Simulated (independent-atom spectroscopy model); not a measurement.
**X-ray reflectivity of MgO / SrTiO₃**

Calculated: specular X-ray reflectivity by Parratt recursion with Névot-Croce roughness and Henke factors; no beam divergence or background; θ is the grazing angle of incidence, not 2θ. Photon energy 8047.8 eV; layers from the top.

| layer | density (g/cm³) | thickness (nm) | roughness of its top (nm) |
| --- | --- | --- | --- |
| MgO | 3.54 | 3.03 | 0.95 |
| SrTiO₃ | 5.12 | substrate | 0.41 |

```csv
θ (°),log₁₀ R
0.1,-0.01
0.15,-0.01
0.2,-0.02
0.25,-0.04
0.3,-0.11
0.35,-0.91
0.4,-1.44
0.45,-1.84
0.5,-2.21
0.55,-2.55
0.6,-2.88
0.65,-3.22
0.7,-3.56
0.75,-3.90
0.8,-4.19
0.85,-4.38
0.9,-4.45
0.95,-4.44
1,-4.42
1.05,-4.42
1.1,-4.43
1.15,-4.46
1.2,-4.51
1.25,-4.57
1.3,-4.64
1.35,-4.72
1.4,-4.82
1.45,-4.92
1.5,-5.03
1.55,-5.15
1.6,-5.27
1.65,-5.40
1.7,-5.54
1.75,-5.67
1.8,-5.80
1.85,-5.93
1.9,-6.05
1.95,-6.17
2,-6.27
2.05,-6.36
```

The reflectivity stays below one half from 0.35° on. Away from its ends the grid shows 1 minimum deeper than 0.02 in log₁₀ R, and log₁₀ R is -6.4 at 2.05°.
